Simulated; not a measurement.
A starting guess for Ti₃AlB:

```xyz
5
Lattice="4.4922 0.0000 0.0000 0.0000 4.4922 0.0000 0.0000 0.0000 4.4922" Properties=species:S:1:pos:R:3 pbc="T T T"
Al     0.0000     0.0000     0.0000
Ti     0.0000     2.2461     2.2461
Ti     2.2461     0.0000     2.2461
Ti     2.2461     2.2461     0.0000
B      2.2461     2.2461     2.2461
```

Question: What pressure does DFT-PBE with PAW potentials find here?

Answer: -14.5 GPa.

Question: Cell and atoms are relaxed under the start's symmetry. What changes?

Answer: The volume shrinks by 14.1 % and the energy changes by -132 meV/atom; space group Pm-3m. Structure at the end of this first relaxation, on a coarse k-mesh:
```xyz
5
Lattice="4.2699 0.0000 0.0000 0.0000 4.2699 0.0000 0.0000 0.0000 4.2699" Properties=species:S:1:pos:R:3 pbc="T T T"
Al     0.0000     0.0000     0.0000
Ti     0.0000     2.1349     2.1349
Ti     2.1349     0.0000     2.1349
Ti     2.1349     2.1349     0.0000
B      2.1349     2.1349     2.1349
```

The start of the workflow was typed in or built on a structure type; neither database checked (COD, Materials Project) lists it. Whether it is the stable phase at ambient conditions was not checked. The cell was relaxed with PBE under the symmetry of its start; its stability against distortions is not shown here. The run is not spin-polarised.

Potentials: the earlier of the program's two PAW sets.
